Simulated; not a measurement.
Task: CoBr2 (CdI2 type, P-3m1) is relaxed with PBE (plane waves, PAW). What lattice parameters of the conventional cell result?

Result: a = 3.750 Å, c = 7.102 Å.

Task: Give the free coordinates with the occupied sites.

Result: In one choice of origin and axes:

```
atom  site  symmetry       x       y       z
----  ----  --------  ------  ------  ------
Co      1a      -3m.  0.0000  0.0000  0.0000
Br      2d       3m.  0.3333  0.6667  0.2004
```

Task: Is it a metal or does it have a gap at this level?

Result: A gap of 0.39 eV.

The workflow started from an entry of the Crystallography Open Database (COD). Its standing as an ambient phase is unchecked. The PBE relaxation kept the symmetry of its start; whether a distortion lowers the energy is not shown. Spin order of the final state: ferromagnetic, chosen from 5 collinear starts compared on coarse meshes (ties went to the first, and starts can fall back to one state), not a proven ground state. The volume lies over 15 % above that of the usual cell of this phase: another minimum, or an error of the functional. No Hubbard U is applied. A crystal of weakly bound layers computed without a dispersion correction: the cell and the soft elastic constants depend strongly on that. Scalar-relativistic: spin–orbit coupling is off unless named, which matters more the heavier the elements.

Potentials: the later of the program's two PAW sets.
